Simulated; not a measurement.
The cell below belongs to a search over invented structures; it isn't taken from experiment.

Input and command of a plane-wave DFT calculation:

```yaml
crystal:
  lattice:
    - [4.0746568842, 0.0, 0.0]
    - [0.0, 4.0746568842, 0.0]
    - [0.0, 0.0, 9.5306928871]
  atoms:
    - { symbol: Cs, position: [0.0, 0.5, 0.1661503575] }
    - { symbol: Cs, position: [0.5, 0.0, 0.8338496425] }
    - { symbol: Mo, position: [0.5, 0.0, 0.4387412138], spin: 0.14 }
    - { symbol: Mo, position: [0.0, 0.5, 0.5612587862], spin: 0.14 }
    - { symbol: "N", position: [0.0, 0.5, 0.7426045109] }
    - { symbol: "N", position: [0.5, 0.0, 0.2573954891] }
    - { symbol: "N", position: [0.0, 0.0, 0.5] }
    - { symbol: "N", position: [0.5, 0.5, 0.5] }
basis:
  ecutwfc: 420
kpoints:
  mp_grid: { grid: [8, 8, 4] }
hamiltonian:
  xc: pbe
scf:
  occupations: { method: gaussian, width: 0.1 }
output:
  forces: true
  stress: true
  eigenvalues: true
  populations: true
magnetization:
  spin_polarized: true
relax:
  adjacent_minimum: "off"
  f_tol: 0.01
  max_steps: 80
  cell: { stress_tol: 0.05 }
```

```bash
dft run input.yaml --threads 1 --pin off --max-ram 2560MiB --backend cpu --events-out ev --progress --plain --runs-dir out
```

Processor: Arm Neoverse V1, 1 thread, on a host shared with other jobs.

Estimate time, memory and problem size.

About 10 min, peak memory 0.74 GiB. It solves 42 bands at 45 k points (after reduction by symmetry) with about 3217 plane waves (on the last cell), in 121 SCF iterations over 11 ionic steps.
